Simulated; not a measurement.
A run. Input:

Input:
```yaml
crystal:
  lattice:
    - [1.5163113481, 0.875442765, 4.9816404775]
    - [-1.5163113481, 0.875442765, 4.9816404775]
    - [0.0, -1.75088553, 4.9816404775]
  atoms:
    - { symbol: Mg, position: [0.7492412974, 0.7492412974, 0.7492412974] }
    - { symbol: Mg, position: [0.2507587026, 0.2507587026, 0.2507587026] }
    - { symbol: O, position: [0.0, 0.0, 0.0] }
kpoints:
  mp_grid: { grid: [16, 16, 16] }
hamiltonian:
  xc: r2scan
  dispersion: d4
  pseudopotentials: { paw: { folder: ./paw }, kind: paw }
scf:
  occupations: { method: gaussian, width: 0.05 }
relax:
  f_tol: 0.002
  max_steps: 60
  cell: { stress_tol: 0.015 }
output: { eigenvalues: true }
```

Output (shortened):

```
basis.fft_grid_basis auto: the FFT boxes are laid along the combinations [[1, 0, -1], [0, 1, -1], [0, 0, 1]] of the cell's own vectors, 3.033, 3.033 and 5.280 …
Pseudopotential: Mg, paw, valence charge 10
Pseudopotential: O, paw, valence charge 6
Functional definition: r2SCAN
Crystal: 3 atoms, lattice volume = 39.677 Å³
Basis set: ecut = 500 eV, 1033 PW (Γ), FFT grids on a1−a3, a2−a3, a3, exchange–correlation on 96×96×160 points (64 copies of the dense FFT grid, shifted against one another)
Bands: 17, of which v1, the nominal top of the filled ones, is band 13 counted from 1 (12 counted from 0)
Symmetry: 12 space group operations
Space group: R-3m (ITA 166), of the structure as read, at distance tolerance 3.4e-5 Å
k-points: 417 of 4096
SCF 1 converged in 9 iterations: F = -4424.061205 eV  dr2 = 8.93e-8
relax step   1: F+E_penalty+E_count = -4424.06120536 eV  Δ(F+E_penalty+E_count) = +0.000e0 eV  max|allowed force component| = 4.031e-2 eV/Å  Δτ_max = 0.0000 Å  P = +0.228 GPa  Ω = 39.677 Å³  (9 SCF iters, dr2 threshold 1.00e-7 eV, accepted)
Crystal: 3 atoms, lattice volume = 40.048 Å³
SCF 2 converged in 6 iterations: F = -4424.060161 eV  dr2 = 1.79e-7
relax step   2: F+E_penalty+E_count = -4424.06016130 eV  Δ(F+E_penalty+E_count) = +1.044e-3 eV  max|allowed force component| = 1.066e-1 eV/Å  Δτ_max = 0.0119 Å  P = -0.169 GPa  Ω = 40.048 Å³  energy of the carried Pulay correction = -1.244e-4 eV  (6 SCF …
Crystal: 3 atoms, lattice volume = 39.813 Å³
the search or the solves at the SCF's close seem to have found levels that the self-consistency loop had missed (the run counts 1) …
SCF 3 converged in 10 iterations: F = -4424.061459 eV  dr2 = 7.98e-13
relax step   3: F+E_penalty+E_count = -4424.06145896 eV  Δ(F+E_penalty+E_count) = -2.536e-4 eV  max|allowed force component| = 6.626e-3 eV/Å  Δτ_max = 0.0039 Å  P = +0.059 GPa  Ω = 39.813 Å³  energy of the carried Pulay correction = -4.583e-5 eV  (10 SCF iters, accepted)
Crystal: 3 atoms, lattice volume = 39.824 Å³
SCF 4 converged in 5 iterations: F = -4424.061460 eV  dr2 = 1.69e-9
relax step   4: F+E_penalty+E_count = -4424.06145981 eV  Δ(F+E_penalty+E_count) = -8.562e-7 eV  max|allowed force component| = 2.836e-3 eV/Å  Δτ_max = 0.0002 Å  P = +0.028 GPa  Ω = 39.824 Å³  energy of the carried Pulay correction = -4.944e-5 eV  (5 SCF …
Crystal: 3 atoms, lattice volume = 39.835 Å³
SCF 5 converged in 5 iterations: F = -4424.061457 eV  dr2 = 1.17e-9
relax step   5: F+E_penalty+E_count = -4424.06145742 eV  Δ(F+E_penalty+E_count) = +2.393e-6 eV  max|allowed force component| = 1.299e-5 eV/Å  Δτ_max = 0.0001 Å  P = +0.000 GPa  Ω = 39.835 Å³  energy of the carried Pulay correction = -5.310e-5 eV  (5 SCF …
Crystal: 3 atoms, lattice volume = 39.835 Å³
SCF 6 converged in 6 iterations: F = -4424.061512 eV  dr2 = 6.44e-13
relax step   6: F+E_penalty+E_count = -4424.06151155 eV  Δ(F+E_penalty+E_count) = -5.413e-5 eV  max|allowed force component| = 1.443e-5 eV/Å  Δτ_max = 0.0000 Å  P = -0.001 GPa  Ω = 39.835 Å³  stress off target by 2.21e-3 GPa  SCF on the basis re-selected at …
SCF converged after 6 iterations
Free energy (F): -4424.061512 eV
Harris-Foulkes:  -4424.061512 eV  (|F-HF|=0.00e0)
Internal energy: -4424.060851 eV  (E = F + TS)
E sigma→0 (E₀):  -4424.061181 eV
Entropy (-TS):   -0.000660 eV (-0.220 meV/atom)
Fermi energy:    9.449157 eV
--- Per-component energies (eV) ---
  E_band       = -698.027750
  E_kinetic    = 312.528367
  E_local      = -3568.671576  (includes V_loc(G=0)·N_el)
  E_nonlocal   = 442.291084
  E_hartree    = 1221.615932
  E_xc         = -122.651404
  E_vxc        = -176.759062  (∫ρ·V_xc dr)
  E_paw        = -773.772040  (= ΣΔE_a)
  E_vpaw       = -161.899776  (= ΣTr[D̂ρ^β])
  E_aug_tail   = 0.000178  (compensation charges beyond the density's cutoff)
  E_vtau       = 11.251177  (kinetic-family band-sum trace: ∫τ·v_τ [+ j·A + Jᵃ·Aᵃ] dr)
  E_ewald      = -1935.177657
  E_disp       = -0.139378  (pairwise vdW)
  E_core_change = -0.084357  (= ΣΔE_core)
  E_smearing   = -0.000660  (= −TS)
  E_closure    = 0.000000  (closes the sum)
  Σ components = -4424.061512   (vs F -4424.061512, Δ=0.00e0)
--- Forces (eV/Å), atoms counted from 1 ---
  atom   1  Mg     0.00000000     0.00000000    -0.00001443
  atom   2  Mg     0.00000000     0.00000000     0.00001443
  atom   3  O      0.00000000     0.00000000     0.00000000
  max |Σ_I F_I| component: 3.70e-17 eV/Å
--- Stress (GPa, compression-positive) ---
       -0.002209       0.000000       0.000000
        0.000000      -0.002209       0.000000
        0.000000       0.000000       0.001194
  P = ⅓ Tr σ = -0.0011 GPa (-0.011 kbar)
--- Band table (eV; the first three rows and the last of 417) ---
  k-point 0: bands = ["-70.1274", "-70.1217", "-35.2429", "-35.2213", "-35.2213", "-35.2144", "-35.2144", "-35.1815", "-12.6908", "1.7854", "3.2156", "4.3731", "4.3731", "12.3065", "12.6812", "21.7042", "21.7042"]
  k-point 1: bands = ["-70.1272", "-70.1216", "-35.2420", "-35.2230", "-35.2216", "-35.2162", "-35.2148", "-35.1818", "-12.6660", "1.8147", "3.2305", "4.3047", "4.3466", "12.3848", "12.7839", "21.1194", "21.4137"]
  k-point 2: bands = ["-70.1266", "-70.1213", "-35.2395", "-35.2278", "-35.2227", "-35.2215", "-35.2162", "-35.1827", "-12.5946", "1.9022", "3.1463", "4.2720", "4.2726", "12.4321", "13.2246", "19.3664", "20.0536"]
  k-point 416: bands = ["-70.1248", "-70.1242", "-35.2178", "-35.2178", "-35.2178", "-35.2178", "-35.2170", "-35.2076", "-12.6760", "0.6261", "4.3742", "4.3742", "5.8983", "8.8209", "15.4302", "18.5703", "21.0254"]
--- Relaxed structure (5 steps of the walk, 4 accepted, 1 SCFs on fresh bases) ---
  F+E_penalty+E_count = -4424.06151155 eV   max|allowed force component| = 1.443e-5 eV/Å   (the final SCF, on the basis selected at the relaxed cell)
  cell:  # Å, volume = 39.8346 Å³
    - [1.5172597096071188, 0.8759903017722431, 4.995169985930396]
    - [-1.5172597096071188, 0.8759903017722431, 4.995169985930396]
    - [6.159970604259582e-19, -1.751980603544487, 4.995169985930396]
  atoms:
    - { symbol: Mg, position: [0.7489989138210332, 0.7489989138210332, 0.7489989138210335] }
    - { symbol: Mg, position: [0.25100108617896655, 0.25100108617896655, 0.2510010861789666] }
    - { symbol: O, position: [0.0, 0.0, 0.0] }
```

Cost: roughly 2.1 core-minutes on shared cores.

The start of the workflow was typed in or built on a structure type; neither database checked (COD, Materials Project) lists it. Whether it is the stable phase at ambient conditions was not checked. The r²SCAN+D4 relaxation kept the symmetry of its start; whether a distortion lowers the energy is not shown.

Potentials: the earlier of the program's two PAW sets. The files were generated under PBE; for other functionals the program regenerates the frozen cores, and for LDA and PBEsol the local potential too.

The program is a plane-wave DFT code.
